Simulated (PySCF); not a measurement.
CH3BrFGa (SMILES [CH3][Ga]([F])[Br]): properties at several levels of theory

```tsv
quantity	value	level	conditions
dipole moment	2.93 D	PBE/def2-TZVP, PySCF	[1]
dipole moment	3.01 D	r2SCAN/def2-TZVP, PySCF	[1]
highest occupied level	-7.19 eV	PBE/def2-TZVP, PySCF	[1]
highest occupied level	-7.53 eV	r2SCAN/def2-TZVP, PySCF	[1]
mean static polarisability	60.6 bohr³	PBE/def2-TZVP, PySCF	[1]
mean static polarisability	58.6 bohr³	r2SCAN/def2-TZVP, PySCF	[1]
orbital gap	5.29 eV	PBE/def2-TZVP, PySCF	[1]
orbital gap	5.89 eV	r2SCAN/def2-TZVP, PySCF	[1]
```

[1] gas phase, geometry B3LYP-D3(BJ)/def2-SVP.

Read each number with its level of theory.
